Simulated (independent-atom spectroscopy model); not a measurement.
Simulated ion backscattering from a thin film (Rutherford cross sections with L'Ecuyer screening, mean atomic weights, no energy loss or resonances); ideal resolution, and atoms about as light as the ion give no peak. Conditions: 1.5 MeV ⁴He ions, scattering angle 165°.

Q: Every element of the compound shows at least one peak. Which elements are present, and in what ratio?

```tsv
energy (keV)	relative intensity
549	13.1
1148	47.9
1256	100.0
```

In this model the signal per atom, relative to the largest, is 0.0376 for the peak at 549, 0.479 for the peak at 1148, 1.00 for the peak at 1256.

A: Y₂Co₂O₇. Assignments: 549 O, 1148 Co, 1256 Y. Intensity over signal per atom gives O 13.1/0.0376 ≈ 350, Co 47.9/0.479 ≈ 100, Y 100.0/1.00 ≈ 100, in the ratio 7 : 2 : 2.
